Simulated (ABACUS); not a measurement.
Worked example: self-consistent single point of TiO₂ (Cm, 6 atoms in the cell; from Materials Project mp-390, changed as shown) in ABACUS.

All values come from this method and carry its errors: PBE, PseudoDojo 0.5 standard norm-conserving PBE (tails mended) pseudopotentials (plane waves; ABACUS).

The change in words: atom 3 moved by +0.04 angstrom along x. Reference geometry (I4_1/amd):
```
CELL_PARAMETERS angstrom
     -1.93042     1.93042     4.90702
      1.93042    -1.93042     4.90702
      1.93042     1.93042    -4.90702
ATOMIC_POSITIONS crystal
  Ti 0.00000 0.00000 0.00000
  Ti 0.75000 0.25000 0.50000
  O  0.95715 0.45715 0.50000
  O  0.20715 0.20715 0.00000
  O  0.79285 0.79285 0.00000
  O  0.54285 0.04285 0.50000
```

Reference input (self-consistent single point, DFT, PBE, plane waves, PseudoDojo 0.5 standard norm-conserving PBE (tails mended) pseudopotentials): KPT = Gamma 6 6 6 0 0 0; basis_type = pw; dft_functional = PBE; ecutwfc = 84 Ry; smearing_method = fd; smearing_sigma = 0.00146997 Ry; potentials = PseudoDojo 0.5 standard norm-conserving PBE (tails mended); symmetry = 1; symmetry_prec = 1e-05; ks_solver = dav; scf_nmax = 100; scf_thr = 1.0e-09 Ry. This run's input differs from it in these lines:

```diff
@@ -44,3 +44,3 @@
 4
-   0.0000000000    3.6479632158    8.4782429497 1 1 1
+   0.0755857978    3.6479632158    8.4782429497 1 1 1
    0.0000000000   -0.0000000000    3.8417762814 1 1 1
```

The program printed (abridged):

```
 SELF-CONSISTENT
 -------------------------------------------
                                 init_chg = atomic

 PW ALGORITHM --------------- ION=   1  ELEC=   1--------------------------------

 Density error is 2.88002464988
                          Error Threshold = 0.01
 E_KohnSham     -369.6900030819      -5029.8905355517
 E_Fermi        0.4771279992         6.4916594648

 PW ALGORITHM --------------- ION=   1  ELEC=   2--------------------------------

 Density error is 0.848045227157
                          Error Threshold = 0.00600005135391
 E_KohnSham     -370.2430947392      -5037.4157336074
   [... lines left out ...]

 Density error is 7.72487136579e-09
                          Error Threshold = 1.21015540223e-10
 E_KohnSham     -370.4288579772      -5039.9431721229
 E_Fermi        0.5441987200         7.4042034368

 PW ALGORITHM --------------- ION=   1  ELEC=  13--------------------------------

 Density error is 6.38121439672e-10
                          Error Threshold = 1.60934820121e-11
 E_KohnSham     -370.4288579786      -5039.9431721413
 E_KS(sigma->0) -370.4288579786      -5039.9431721413
 E_entropy(-TS) 0.0000000000         0.0000000000
 E_Fermi        0.5442059571         7.4043019025
 charge density convergence is achieved
 final etot is -5039.9431721 eV
 EFERMI = 7.4043019025 eV

 STATE ENERGY(eV) AND OCCUPATIONS    NSPIN == 1
   [... 31 lines left out ...]

 TOTAL-FORCE (eV/Angstrom)
                       Ti1        -0.0454065253         0.0000000000         0.0069178484
                       Ti2         0.0298131970         0.0000000000        -0.0186479587
                        O1        -0.4020327590         0.0000000000        -0.2774885452
                        O2         0.0208888783         0.0000000000        -0.2733710337
                        O3         0.2760425737         0.0000000000         0.2730232570
                        O4         0.1206946353         0.0000000000         0.2895664321

 TOTAL-STRESS (KBAR)
       -85.8602648322         0.0000000000        -8.3321492284
         0.0000000000       -87.7264773376         0.0000000000
        -8.3321492284         0.0000000000       -91.4093499786
 TOTAL-PRESSURE: -88.332031 KBAR

 --------------------------------------------
 !FINAL_ETOT_IS -5039.9431721413093328 eV
 --------------------------------------------
```

The run converged in 13 iterations. Against the reference run the free energy goes up by 1.3 meV/atom, the pressure goes from -8.94 to -8.83 GPa, the largest force goes from 0.282 to 0.488 eV/Å and the gap on the mesh hardly changes (2.065 to 2.067 eV).

The structure comes from a collection of computed structures, made at another level of theory; the collection holds predicted forms beside known ones. Its lattice was then scaled.

Cost on one core: very roughly 5 core-minutes.

“Tails mended”: in these copies of the files the far tail of each local potential was reset to the Coulomb form.
